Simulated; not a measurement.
Phonons of a relaxed structure of Ru by density-functional perturbation theory (low response-accuracy setting, no LO–TO term) at Γ and zone-boundary points with q components 0 or ½ of the primitive reciprocal vectors. The numbers are results of PBE (plane waves to 420 eV, PAW, scalar-relativistic), not measurements. Γ-centred k-mesh 12×12×6, Fermi–Dirac smearing 0.05 eV. The values are rounded to 5 cm⁻¹; in metals and narrow-gap cells they move by 10 % and more with mesh and smearing.

```
Ru
1.0
    3.72142     0.00000     0.00000
   -1.86071     3.22285     0.00000
    0.00000     0.00000     6.74274
Ru
4
Direct
  0.33333   0.66667   0.06862
  0.66667   0.33333   0.56862
  0.66667   0.33333   0.93138
  0.33333   0.66667   0.43138
```

Space group P6₃/mmc (No. 194), AFLOW prototype A_hP4_194_f (as in C).

Problem. Is this structure dynamically stable at those wavevectors?

Solution. It is dynamically unstable: imaginary modes at Γ (50i cm⁻¹), M (½, 0, 0) (70i cm⁻¹), L (½, 0, ½) (30i cm⁻¹). At A (0, 0, ½) the lowest modes come out at 5i cm⁻¹, too close to zero to judge.

Problem. Give the phonon wavenumbers.

Solution. 
```csv
q,wavenumbers (cm⁻¹; i marks imaginary)
Γ,"50i (×2), 0 (×3), 195, 230, 235 (×2), 240 (×2), 285"
"M (½, 0, 0)","70i, 15i, 25, 30, 160, 195, 235 (×2), 245, 250, 255, 260"
"A (0, 0, ½)","5i (×4), 120 (×2), 235 (×4), 275 (×2)"
"L (½, 0, ½)","30i (×2), 10 (×2), 175 (×2), 245 (×4), 250 (×2)"
```

Problem. The atoms are displaced along the most unstable mode at M (½, 0, 0) (largest move 0.15 Å) and cell and atoms are relaxed. What results?

Solution. The pattern moves Ru by 1.00 (largest amplitude of each element, relative to the largest of all) and lowers the symmetry to Pbcn (No. 60) in a cell of 8 atoms. On relaxation it does not go back: it reaches P6₃/mmc (No. 194), hcp (Mg type), 1.20 eV/atom below the parent; volume -31.9 %.

```cif
data_Ru2
_chemical_formula_sum 'Ru2'
_space_group_name_H-M_alt 'P63/mmc'
_space_group_IT_number 194
_space_group_name_Hall '-P 6c 2c'
_cell_length_a 2.72202
_cell_length_b 2.72202
_cell_length_c 4.29076
_cell_angle_alpha 90.000
_cell_angle_beta 90.000
_cell_angle_gamma 120.000
loop_
_atom_site_label
_atom_site_type_symbol
_atom_site_symmetry_multiplicity
_atom_site_Wyckoff_symbol
_atom_site_fract_x
_atom_site_fract_y
_atom_site_fract_z
_atom_site_occupancy
Ru1 Ru 2 c 0.33333 0.66667 0.25000 1
```

Problem. The atoms are displaced along the most unstable mode at Γ (one member of a degenerate set) (largest move 0.15 Å) and cell and atoms are relaxed. What results?

Solution. The pattern moves Ru by 1.00 (largest amplitude of each element, relative to the largest of all) and lowers the symmetry to Cmc2₁ (No. 36) in a cell of 4 atoms. On relaxation it does not go back: it reaches Cmc2₁ (No. 36), 0.79 eV/atom below the parent; volume -28.9 %.

```cif
data_Ru8
_chemical_formula_sum 'Ru8'
_space_group_name_H-M_alt 'Cmc21'
_space_group_IT_number 36
_space_group_name_Hall 'C 2c -2'
_cell_length_a 2.66866
_cell_length_b 8.67292
_cell_length_c 4.96996
_cell_angle_alpha 90.000
_cell_angle_beta 90.000
_cell_angle_gamma 90.000
loop_
_atom_site_label
_atom_site_type_symbol
_atom_site_symmetry_multiplicity
_atom_site_Wyckoff_symbol
_atom_site_fract_x
_atom_site_fract_y
_atom_site_fract_z
_atom_site_occupancy
Ru1 Ru 4 a 0.00000 0.49951 0.11486 1
Ru2 Ru 4 a 0.00000 0.22806 0.88514 1
```
(The calculation used a cell of 4 atoms; values per cell refer to that cell.)

All runs were done without spin polarisation, so magnetic states were not tested.

The cell whose phonons are given is a generated cell of Ru: the first start was made by placing the elements on the sites of a structure type, and the end was not matched to a known phase here, so it may be hypothetical. A known form of Ru has the same space group but another cell.
